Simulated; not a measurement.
With r²SCAN in a plane-wave PAW code, ZrO2 in the orthorhombic phase (Pnma; Zr on 4c, O on 4c, O on 4c) relaxes to a = 7.675 Å, b = 3.447 Å, c = 5.419 Å. O on 4c has 3 nearest neighbours from 2.07 Å (trigonal pyramidal). Its formation energy from the elements is -3.69 eV/atom, with no fitted shifts.

The Kohn–Sham gap is 4.68 eV (indirect). The screened hybrid HSE06 puts the gap at 5.80 eV. Gap from r²SCAN with spin–orbit coupling: 4.68 eV. Electrons at the band edge weigh 1.1, 1.5, 6.0 mₑ (principal values). The hole mass is 1.3, 3.2, 4.2 mₑ (principal values).

An equation-of-state fit gives a bulk modulus of 1660 kbar. Bader charges are Zr +2.68, O -1.36 to -1.31 e.

The workflow started from a Materials Project entry (that database holds measured and hypothetical structures alike); the Crystallography Open Database copy checked does not list it. It is not the phase usual at ambient conditions (space group No. 14). The cell was relaxed with r²SCAN under the symmetry of its start; whether a distortion lowers the energy is not shown. No spin polarisation was allowed. The references are the lowest solids computed at this level, not always the standard phases (solids in place of the gases). Scalar-relativistic: spin–orbit coupling is off unless named, which matters more the heavier the elements.

Potentials: the later of the program's two PAW sets.
